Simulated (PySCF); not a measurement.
What different calculations give for HMoO3+ (SMILES [O]=[Mo+](=[O])[OH])

**Molecular properties.** Highest occupied level: -17.16 eV (CAM-B3LYP/def2-TZVPD, PySCF) [1]. Highest occupied level: -14.07 eV (PBE/def2-TZVPD, PySCF) [1]. Highest occupied level: -18.06 eV (ωB97X/def2-TZVPD, PySCF) [2]. Orbital gap: 7.45 eV (CAM-B3LYP/def2-TZVPD, PySCF) [1]. Orbital gap: 2.70 eV (PBE/def2-TZVPD, PySCF) [1]. Orbital gap: 9.64 eV (ωB97X/def2-TZVPD, PySCF) [2].

[1] gas phase, geometry PBE0-D3(BJ)/def2-SVP. [2] gas phase, geometry B3LYP-D3(BJ)/def2-SVP.

Levels differ between rows, so values are not all on one footing.
